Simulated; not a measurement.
In PBEsol in a plane-wave PAW code, P in the cubic phase (I4_132; P on 8a) relaxes to a = 6.025 Å. P has 3 nearest neighbours from 2.13 Å (trigonal planar).

Electronic character: metallic (no gap).

The bulk modulus is 426 kbar. The relaxed-ion elastic constants in GPa are C11 = 44.1, C12 = 41.9, C44 = 8.6. The elastic constants imply a Debye temperature near 164 K. The highest mode at Γ lies at 471 cm^-1.

The start of the workflow was typed in or built on a structure type; neither database checked (COD, Materials Project) lists it. It is not the phase usual at ambient conditions (space group No. 64). Symmetry was held in the PBEsol relaxation. At this level the phase is dynamically unstable (imaginary phonons). The volume moved by 30 % from the start of the relaxation. As this level gives no gap, shear constants depend on the k-mesh and smearing (Fermi–Dirac, 0.1 eV here). As this level gives no gap, phonon frequencies hold no LO–TO term and depend on the k-mesh and smearing (Fermi–Dirac, 0.1 eV here). On the denser mesh and wider smearing of the elastic run this cell carries a stress of 0.4 GPa.

Potentials: the earlier of the program's two PAW sets. The files were generated under PBE; for other functionals the program regenerates the frozen cores, and for LDA and PBEsol the local potential too.
